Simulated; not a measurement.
Starting cell, NbN (rock salt):

```xyz
2
Lattice="0.0000 2.2058 2.2058 2.2058 0.0000 2.2058 2.2058 2.2058 0.0000" Properties=species:S:1:pos:R:3 pbc="T T T"
N      0.0000     0.0000     0.0000
Nb     2.2058     2.2058     2.2058
```

In this cell atom 2 (Nb, nearest neighbour N at 2.206 Å; its periodic images, 3.1 Å or more away, move with it) is moved by u·(1.000, 0.000, 0.000) + v·(0.000, 0.000, 1.000); the rest is frozen.

All values below come from r2SCAN (plane waves to 500 eV, PAW, scalar-relativistic). k mesh 15×15×15 (Γ-centred), Fermi-Dirac smearing 0.05 eV. Stress and pressure are positive under compression. With partly filled bands, energies and forces of such displacements shift with the k mesh and the smearing. NbN is run without spin polarisation. NbN was relaxed with its symmetry unable to fall. The PAW data are the program's earlier set. This is a high-temperature form of NbN. The last digit holds for this mesh only.

Changes of P (GPa) from the point u = 0.000 Å, v = 0.000 Å when one coordinate moves alone (two changes are said to add if the coupling is within 5 % of the smaller one, nearly so within 20 %):

| point | change |
|---|---|
| u = 0.000 Å, v = -0.330 Å | 17.22 |
| u = 0.000 Å, v = -0.220 Å | 7.37 |
| u = 0.000 Å, v = -0.110 Å | 1.78 |
| u = -0.330 Å, v = 0.000 Å | 17.22 |
| u = -0.220 Å, v = 0.000 Å | 7.37 |
| u = -0.110 Å, v = 0.000 Å | 1.78 |
| u = 0.110 Å, v = 0.000 Å | 1.78 |
| u = 0.220 Å, v = 0.000 Å | 7.37 |
| u = 0.330 Å, v = 0.000 Å | 17.22 |
| u = 0.000 Å, v = 0.110 Å | 1.78 |
| u = 0.000 Å, v = 0.220 Å | 7.37 |
| u = 0.000 Å, v = 0.330 Å | 17.22 |

**Question.** Do the two effects add at u = 0.110 Å, v = 0.220 Å? Give the computed change.

**Answer.** The sum of the single changes is 1.78 + (7.37) = 9.15; the calculation gives 9.00, so the coupling contributes -0.15 (under 20 % of the smaller single change, nearly additive).

**Question.** What is the change at u = -0.110 Å, v = 0.110 Å, where both move, and how far is it from the sum?

**Answer.** The sum of the single changes is 1.78 + (1.78) = 3.56; the calculation gives 3.53, so they add (within 5 % of the smaller single change).

**Question.** Do the two effects add at u = 0.330 Å, v = -0.110 Å? Give the computed change.

**Answer.** The sum of the single changes is 17.22 + (1.78) = 19.00; the calculation gives 18.68, so the coupling contributes -0.32 (under 20 % of the smaller single change, nearly additive).

(A displaced cell: forces are minus the slopes of the energy, force constants its curvatures, and phonons follow from these.)
